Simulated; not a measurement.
# MoSi2-type RaF2

Level of theory: DFT, PBEsol, scalar-relativistic, no spin polarisation; plane waves to 600 eV with PAW datasets, Γ-centred 10×10×10 mesh, 0.05 eV Gaussian smearing; PAW files: the program's generated set soft_2.

```cif
data_structure
_symmetry_space_group_name_H-M 'I4/mmm'
_symmetry_Int_Tables_number 139
_cell_length_a 3.6803
_cell_length_b 3.6803
_cell_length_c 7.8691
_cell_angle_alpha 90.000
_cell_angle_beta 90.000
_cell_angle_gamma 90.000
_cell_volume 106.58
loop_
_atom_site_label
_atom_site_type_symbol
_atom_site_symmetry_multiplicity
_atom_site_Wyckoff_symbol
_atom_site_fract_x
_atom_site_fract_y
_atom_site_fract_z
_atom_site_occupancy
Ra1 Ra 2 a 0.00000 0.00000 0.00000 1
F1 F 4 e 0.00000 0.00000 0.34182 1
```

The start was a prototype's sites filled with these elements. The Crystallography Open Database lists the compound in space group Fm-3m, so this is a trial structure.

Task: Which orbitals make up the states within about 0.6 eV of the valence edge?

Result: F 2p 95 % (shares among the projected shells); the gap is 4.49 eV. The projected shells catch only 0 % of the states at the conduction edge, which lie mostly on empty orbitals that aren't projected.

Density of states (tetrahedra, averaged over 0.3 eV; states/eV per cell of 3 atoms; energy in eV from the Fermi level; projections on Löwdin-orthogonalised atomic orbitals, summed over sites):

| E | total | F 2p | Ra 7s | Ra 6p | F 2s |
| --- | --- | --- | --- | --- | --- |
| -5.50 | 0.0 | 0.0 | 0.0 | 0.0 | 0.0 |
| -5.20 | 0.2 | 0.2 | 0.0 | 0.0 | 0.0 |
| -4.90 | 2.3 | 2.1 | 0.1 | 0.0 | 0.0 |
| -4.60 | 4.0 | 3.6 | 0.1 | 0.1 | 0.0 |
| -4.30 | 4.4 | 4.1 | 0.1 | 0.1 | 0.0 |
| -4.00 | 5.9 | 5.5 | 0.0 | 0.2 | 0.0 |
| -3.70 | 7.2 | 6.8 | 0.0 | 0.3 | 0.0 |
| -3.40 | 7.9 | 7.5 | 0.0 | 0.2 | 0.0 |
| -3.10 | 4.5 | 4.2 | 0.0 | 0.1 | 0.0 |
| -2.80 | 2.3 | 2.2 | 0.0 | 0.1 | 0.0 |
| -2.50 | 1.1 | 1.1 | 0.0 | 0.1 | 0.0 |
| -2.20 | 0.1 | 0.1 | 0.0 | 0.0 | 0.0 |
| -1.90 | 0.0 | 0.0 | 0.0 | 0.0 | 0.0 |
| -1.60 | 0.0 | 0.0 | 0.0 | 0.0 | 0.0 |
| -1.30 | 0.0 | 0.0 | 0.0 | 0.0 | 0.0 |
| -1.00 | 0.0 | 0.0 | 0.0 | 0.0 | 0.0 |
| -0.70 | 0.0 | 0.0 | 0.0 | 0.0 | 0.0 |
| -0.40 | 0.0 | 0.0 | 0.0 | 0.0 | 0.0 |
| -0.10 | 0.0 | 0.0 | 0.0 | 0.0 | 0.0 |
| 0.20 | 0.0 | 0.0 | 0.0 | 0.0 | 0.0 |
| 0.50 | 0.0 | 0.0 | 0.0 | 0.0 | 0.0 |
| 0.80 | 0.0 | 0.0 | 0.0 | 0.0 | 0.0 |
| 1.10 | 0.0 | 0.0 | 0.0 | 0.0 | 0.0 |
| 1.40 | 0.0 | 0.0 | 0.0 | 0.0 | 0.0 |
| 1.70 | 0.0 | 0.0 | 0.0 | 0.0 | 0.0 |
| 2.00 | 0.0 | 0.0 | 0.0 | 0.0 | 0.0 |
| 2.30 | 0.0 | 0.0 | 0.0 | 0.0 | 0.0 |
| 2.60 | 0.1 | 0.0 | 0.0 | 0.0 | 0.0 |
| 2.90 | 0.2 | 0.0 | 0.0 | 0.0 | 0.0 |
| 3.20 | 0.3 | 0.0 | 0.0 | 0.0 | 0.0 |
| 3.50 | 0.4 | 0.0 | 0.1 | 0.0 | 0.0 |
| 3.80 | 0.5 | 0.0 | 0.1 | 0.0 | 0.0 |
| 4.10 | 0.7 | 0.0 | 0.2 | 0.0 | 0.0 |
| 4.40 | 1.0 | 0.0 | 0.3 | 0.0 | 0.0 |
| 4.70 | 0.9 | 0.0 | 0.3 | 0.0 | 0.0 |
| 5.00 | 1.6 | 0.0 | 0.3 | 0.0 | 0.0 |

Formal charges Ra²⁺, F⁻ balance and leave closed shells on every ion, so a band insulator is expected, and the gap is 4.49 eV.

Semilocal functionals underestimate band gaps, commonly by a third or more. No spin–orbit coupling, a notable omission for heavy elements.

Timing: the PBEsol single point behind this (3 atoms in its input) took 29 s of wall time on 4 threads (processor not recorded). The program was a development build.
